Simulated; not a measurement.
### Question
NaCuO₂ in space group C2/m (No. 12; Na on 2c, Cu on 2a, O on 4i) is relaxed with r²SCAN in a plane-wave PAW code. What lattice parameters of the conventional cell result?

### Answer
a = 6.388 Å, b = 2.729 Å, c = 6.077 Å, β = 120.8°.

### Question
Give the free coordinates with the occupied sites.

### Answer
In one choice of origin and axes:

| atom | site | symmetry | x | y | z |
|---|---|---|---|---|---|
| Na | 2c | 2/m | 0.5000 | 0.5000 | 0.5000 |
| Cu | 2a | 2/m | 0.0000 | 0.0000 | 0.0000 |
| O | 4i | m | 0.0681 | 0.5000 | 0.2270 |

### Question
Is it a metal or does it have a gap at this level?

### Answer
A gap of 0.86 eV, indirect.

The workflow started from a Materials Project entry (that database holds measured and hypothetical structures alike); the Crystallography Open Database files this formula in space group No. 12, but the cells were not matched. Whether it is the stable phase at ambient conditions was not checked. The r²SCAN relaxation kept the symmetry of its start; of distortions, only those at the zone centre were tested. No spin polarisation was allowed. No Hubbard U is applied.

Potentials: the later of the program's two PAW sets.
